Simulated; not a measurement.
The relaxed structure here is a generated cell of Cu: the first start was made by placing the elements on the sites of a structure type, and the end was not matched to a known phase here, so it may be hypothetical. Known forms of Cu include space group No. 225.

The end point of a relaxation of Cu. Calculation: PBEsol (plane waves to 420 eV, PAW, scalar-relativistic).

```
CELL_PARAMETERS angstrom
      0.00000     2.61530     2.61530
      2.61530     0.00000     2.61530
      2.61530     2.61530     0.00000
ATOMIC_POSITIONS crystal
  Cu 0.25000 0.25000 0.25000
  Cu 0.00000 0.00000 0.00000
```

Task: Determine the symmetry and give the standard cell with its independent sites.

Result: Space group Fd-3m, origin choice 1 (No. 227); a = b = c = 5.231 Å, α = β = γ = 90.00°

| atom | site | symmetry | x | y | z |
|---|---|---|---|---|---|
| Cu | 8b | -43m | 0.5000 | 0.5000 | 0.5000 |

This is the diamond type.

Task: Give the shortest distances between elements (the closest pairs, up to four, under 3.6 Å).

Result: Cu–Cu 2.26 Å.

The volume per atom is 17.89 Å³ and the band gap is no gap (metallic). The density of states at the Fermi level comes out as about 0.34 states/eV/atom (0.05 eV Fermi–Dirac broadening, 15×15×15 k-mesh).

No spin polarisation in the result.

The run could not lose the symmetry of its start: the end is stationary, and may be a saddle point rather than a minimum.

All atoms sit on sites fixed by symmetry, so only the cell could relax.
